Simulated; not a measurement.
Q: Name crystals whose computed values (PBEsol in a plane-wave PAW code) fall in these windows: G_Hill (GPa) 7.8 to 11; gap (eV) 0.36 to 0.44.

A: 

```
crystal                                    G_Hill (GPa)  gap (eV)
-----------------------------------------  ------------  --------
CsGeI3, R3m (I on 9b, Cs on 3a, Ge on 3a)           8.9      0.40
```
Others may fit too.

Standing as an ambient phase not checked: CsGeI3, R3m (I on 9b, Cs on 3a, Ge on 3a). The cell was relaxed under the symmetry of its start. Scalar-relativistic: spin–orbit coupling is off unless named, which matters more the heavier the elements.

Potentials: the later of the program's two PAW sets.
